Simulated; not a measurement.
The cell whose phonons are given is a generated cell of P2W: the first start was made by placing the elements on the sites of a structure type, and the end was not matched to a known phase here, so it may be hypothetical.

Phonons of a relaxed structure of P2W by density-functional perturbation theory (low response-accuracy setting, no LO–TO term) at Γ and zone-boundary points with q components 0 or ½ of the primitive reciprocal vectors. All values below come from PBE (plane waves to 420 eV, PAW, scalar-relativistic). Γ-centred k-mesh 14×6×14, Fermi–Dirac smearing 0.05 eV. The values are rounded to 5 cm⁻¹; in metals and narrow-gap cells they move by 10 % and more with mesh and smearing.

```
P2W
1.0
    3.24096     0.00000     0.00000
    0.00000     7.87846     0.00000
    0.00000     0.00000     3.28165
W P
2 4
Direct
  0.00000   0.00000   0.69477
  0.50000   0.50000   0.30523
  0.00000   0.66811   0.74223
  0.50000   0.16811   0.25777
  0.00000   0.33189   0.74223
  0.50000   0.83189   0.25777
```

Space group Pmmn (No. 59).

```tsv
q	wavenumbers (cm⁻¹; i marks imaginary)
Γ	0 (×3), 60, 80, 105, 155, 205, 210 (×2), 215, 240, 260, 265, 285, 305, 355, 380
X (½, 0, 0)	55 (×2), 95 (×2), 100 (×2), 175 (×2), 235 (×2), 255 (×2), 290 (×2), 320 (×2), 370 (×2)
Y (0, ½, 0)	40 (×2), 50 (×2), 100 (×2), 185 (×2), 200 (×2), 230 (×2), 260 (×2), 300 (×2), 350 (×2)
S (½, ½, 0)	40 (×2), 95 (×2), 110 (×2), 175 (×2), 220 (×2), 270 (×2), 275 (×2), 325 (×2), 360 (×2)
```

### Question
What do these wavenumbers say about the structure?

### Answer
No instability shows at these points (nothing beyond 15i cm⁻¹, the threshold used here). Other wavevectors were not sampled, so this does not prove stability.

No spin polarisation in the result.
